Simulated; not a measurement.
Relaxed TaC (rock salt):

```
CELL_PARAMETERS angstrom
      0.00000     4.46231     4.46231
      2.23115     0.00000     2.23115
      2.23115     2.23115     0.00000
ATOMIC_POSITIONS crystal
  C  0.00000 0.00000 0.00000
  C  0.50000 0.00000 0.00000
  Ta 0.25000 0.50000 0.50000
  Ta 0.75000 0.50000 0.50000
```

In each cell atom 1 (C, nearest neighbour Ta at 2.231 Å; its periodic images, 3.2 Å or more away, move with it) moves by s·(0.707, 0.707, 0.000) (along Cartesian [110]), the rest being held.

Computed with r2SCAN (plane waves to 500 eV, PAW, scalar-relativistic). k mesh 7×14×14 (Γ-centred), Fermi-Dirac smearing 0.05 eV. Energies are smeared free energies. With partly filled bands, energies and forces of such displacements shift with the k mesh and the smearing. Spin-orbit coupling is left out, though Ta is heavy. TaC is run without spin polarisation. TaC was relaxed with its symmetry unable to fall. ΔE is measured from the undisplaced structure. The last digit holds for this mesh only.

```tsv
s (Å)	ΔE (meV/cell)
-0.220	withheld
-0.176	222.9
-0.132	125.6
-0.088	56.0
-0.044	14.0
0.000	0.0
0.044	14.0
0.088	56.0
0.132	125.6
0.176	222.9
0.220	withheld
```

Problem. Fit an even polynomial form (powers 2, 4) to the given rows and predict ΔE at s = -0.220.

Solution. Least squares on the 9 given rows: ΔE = (7232)·s² + (-1174)·s⁴, in meV/cell with s in Å; root-mean-square residual 0.04 meV/cell. At -0.220 the fit gives 347.3 meV/cell; the calculation gives 347.9 meV/cell, so the extrapolation is off by -0.6 (-0.2 %). The quadratic term alone would give 350.0 meV/cell.

(A displaced cell: forces are minus the slopes of the energy, force constants its curvatures, and phonons follow from these.)
